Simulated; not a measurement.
Question: As2Pt in space group Pa-3 (No. 205; Pt on 4a, As on 8c) is relaxed with LDA in a plane-wave PAW code. What lattice parameters of the conventional cell result?

Answer: a = 5.943 Å.

Question: Give the free coordinates with the occupied sites.

Answer: In one choice of origin and axes:

| atom | site | symmetry | x | y | z |
|---|---|---|---|---|---|
| Pt | 4a | .-3. | 0.0000 | 0.0000 | 0.0000 |
| As | 8c | .3. | 0.3831 | 0.3831 | 0.3831 |

Question: Is it a metal or does it have a gap at this level?

Answer: A gap of 0.25 eV, indirect.

The cell was relaxed with LDA under the symmetry of its start. No spin polarisation was allowed. Scalar-relativistic: spin–orbit coupling is off unless named, which matters more the heavier the elements.

Potentials: the later of the program's two PAW sets.
